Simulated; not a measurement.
The relaxed structure here is a generated cell of Pb: the first start was made by placing the elements on the sites of a structure type, and the end was not matched to a known phase here, so it may be hypothetical. Known forms of Pb include space group No. 225.

A relaxed structure of Pb. Space group I4₁/amd (No. 141), AFLOW prototype A_tI4_141_a (A5, as in Sn). Calculation: PBE (plane waves to 420 eV, PAW, scalar-relativistic).

Space group I4₁/amd, origin choice 1 (No. 141); a = b = 6.288 Å, c = 3.367 Å, α = β = γ = 90.00°

```json
[
 {"atom": "Pb", "site": "4a", "symmetry": "-4m2", "x": "0.0000", "y": "0.0000", "z": "0.0000"}
]
```
(The calculation used a cell of 2 atoms; values per cell refer to that cell.)

```json
{
  "volume_per_atom": "33.28 Å³",
  "band_gap": "no gap (metallic)",
  "Density of states at the Fermi level": "about 0.62 states/eV/atom (0.05 eV Fermi–Dirac broadening, 16×16×16 k-mesh)",
  "shortest_distances": "Pb–Pb 3.25 Å",
  "k-mesh": "16×16×16"
}
```

Band energies at high-symmetry points (eV from the Fermi level; labels of this space group; no spin-orbit coupling), from −5 eV up to 2.6 eV:

```tsv
point	energies
Γ	-1.52 -1.52
X	0.86 0.86 0.86 0.86
M	-3.86 -3.86
Z	-2.27 -2.08 -2.08 1.83
Z0	-2.27 -2.08 -2.08 1.83
P	-2.73 -2.73
N	-2.68 -1.29 -0.63 2.49
```

No spin polarisation in the result.

The run could not lose the symmetry of its start: the end is stationary, and may be a saddle point rather than a minimum.

All atoms sit on sites fixed by symmetry, so only the cell could relax.
